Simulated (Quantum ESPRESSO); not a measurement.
```
CELL_PARAMETERS angstrom
      7.10819     0.00000     0.00000
      0.00000     7.10819     0.00000
      0.00000     0.00000     4.67560
ATOMIC_POSITIONS crystal
  Sr 0.00000 0.00000 0.00000
  Sr 0.50000 0.50000 0.50000
  Br 0.30783 0.30783 0.00000
  Br 0.69217 0.69217 0.00000
  Br 0.19217 0.80783 0.50000
  Br 0.80783 0.19217 0.50000
```
The cell was made here from a computed Materials Project entry: Br3 and its equivalents moved by 0.04 Å along (0.71, 0.71, 0.00), space group kept. The parent is SrBr2 in P4₂/mnm; whether this form has been observed was not checked. Stability against distortions was not tested.

A lattice sum over point charges, one formal value an element (Sr +2, Br -1), with no Sternheimer factor, costs far less than a self-consistent run. Taken along the main axis of each site's self-consistent tensor, it gives:

| site | V along that axis, point charges (a.u.) |
|---|---|
| Sr (atoms 1, 2) | -0.001 |
| Br (atoms 3, 4, 5, 6) | -0.025 |

### Question
How do the values of PBE PAW (JTH datasets; density from pw.x of a modified build of Quantum ESPRESSO, gradients reconstructed from it by a script) compare?

### Answer
```
site  Vzz, PAW (a.u.)  PAW over point charges
----  ---------------  ----------------------
Sr             -0.273                       –
Br             -0.935                      37
```
  Cores are frozen. Against all-electron runs on small test molecules, this scheme's |Vzz| missed by −5 % on Br. Sr had no test against all-electron runs.
